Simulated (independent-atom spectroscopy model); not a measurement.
X-ray reflectivity of SnO₂ / TiSi₂ / Hf / InP

Simulated: specular X-ray reflectivity by Parratt recursion with Névot-Croce roughness and Henke factors; no beam divergence or background; θ is the grazing angle of incidence, not 2θ. Photon energy 8047.8 eV; layers from the top.

```csv
layer,density (g/cm³),thickness (nm),roughness of its top (nm)
SnO₂,5.98,1.93,0.53
TiSi₂,3.81,2.01,0.5
Hf,13.19,2.44,0.67
InP,4.81,substrate,0.18
```

```csv
θ (°),log₁₀ R
0.1,-0.02
0.15,-0.03
0.2,-0.05
0.25,-0.07
0.3,-0.17
0.35,-0.41
0.4,-0.64
0.45,-0.89
0.5,-1.17
0.55,-1.48
0.6,-1.83
0.65,-2.17
0.7,-2.38
0.75,-2.38
0.8,-2.29
0.85,-2.21
0.9,-2.18
0.95,-2.18
1,-2.22
1.05,-2.28
1.1,-2.38
1.15,-2.50
1.2,-2.66
1.25,-2.85
1.3,-3.08
1.35,-3.38
1.4,-3.77
1.45,-4.29
1.5,-4.86
1.55,-4.62
1.6,-4.29
1.65,-4.10
1.7,-4.02
1.75,-4.01
1.8,-4.05
1.85,-4.14
1.9,-4.27
1.95,-4.43
2,-4.62
2.05,-4.78
```

The reflectivity stays below one half from 0.35° on. Away from its ends the grid shows 2 minima deeper than 0.02 in log₁₀ R, and log₁₀ R is -4.8 at 2.05°.
